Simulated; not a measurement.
Mg2Sn (antifluorite type, space group Fm-3m)

```xyz
3
Lattice="0.0000 3.3809 3.3809 3.3809 0.0000 3.3809 3.3809 3.3809 0.0000" Properties=species:S:1:pos:R:3 pbc="T T T"
Sn     0.0000     0.0000     0.0000
Mg     1.6904     1.6904     1.6904
Mg     5.0713     5.0713     5.0713
```

The slice is a {111} plane (indices of the conventional cell) through the point (0.000, 0.000, 0.000) (fractional), spanned by u = [100] and v = [-1 2 0] in vectors of this cell: u (4.78 Å) and v (8.28 Å, at 90° to u). It covers one period; positions are fractions (u, v).

Calculation: r2SCAN (plane waves to 500 eV, PAW, scalar-relativistic). k mesh 12×12×12. These are valence fields of a PAW run, semicore shells included where kept as valence: close to a nucleus they are smooth pseudo fields. Mg2Sn was relaxed with its symmetry unable to fall.

**Question.** Sketch the density of the lowest conduction band (whole band as if filled, smooth part) on this plane as a map.

**Answer.** 
```
|::==++++++++##%%@@%%##++++++++==|
|++++**++++**##@@@@@@##**++++**++|
|++++++++++**%%@@@@@@%%**++++++++|
|++++++++**##@@@@@@@@@@##**++++++|
|++++++**##%%@@@@@@@@@@%%##**++++|
|########%%@@@@@@@@@@@@@@%%######|
|%%%%@@@@@@@@@@%%%%%%@@@@@@@@@@%%|
|@@@@@@@@%%##############%%@@@@@@|
|@@@@@@%%##**++++++++++**##%%@@@@|
|@@@@@@##**++++++++++++++**##@@@@|
|@@@@%%**++++++++++++++++++**%%@@|
|@@@@##**++++**++++++**++++**##@@|
|@@%%##++++++++==::==++++++++##%%|
|@@%%**++++++++::  ::++++++++**%%|
|@@%%##++++++++==::==++++++++##%%|
|@@@@##**++++**++++++**++++**##@@|
|@@@@%%**++++++++++++++++++**%%@@|
|@@@@@@##**++++++++++++++**##@@@@|
|@@@@@@%%##**++++++++++**##%%@@@@|
|@@@@@@@@%%##############%%@@@@@@|
|%%%%@@@@@@@@@@%%%%%%@@@@@@@@@@%%|
|########%%@@@@@@@@@@@@@@%%######|
|++++++**##%%@@@@@@@@@@%%##**++++|
|++++++++**##@@@@@@@@@@##**++++++|
|++++++++++**%%@@@@@@%%**++++++++|
|++++**++++**##@@@@@@##**++++**++|
|::==++++++++##%%@@%%##++++++++==|
|  ::++++++++**%%@@%%**++++++++::|
```
Scale: ten equal steps from 0.006 (start of ' ') to 0.037 (end of '@'), in the order ' .:-=+*#%@'. Values: density of the lowest conduction band (whole band as if filled, smooth part) in e/Å³. The map has 16 points along u (two characters each, u = 0 at the left) and 28 along v (v = 0 in the bottom row).
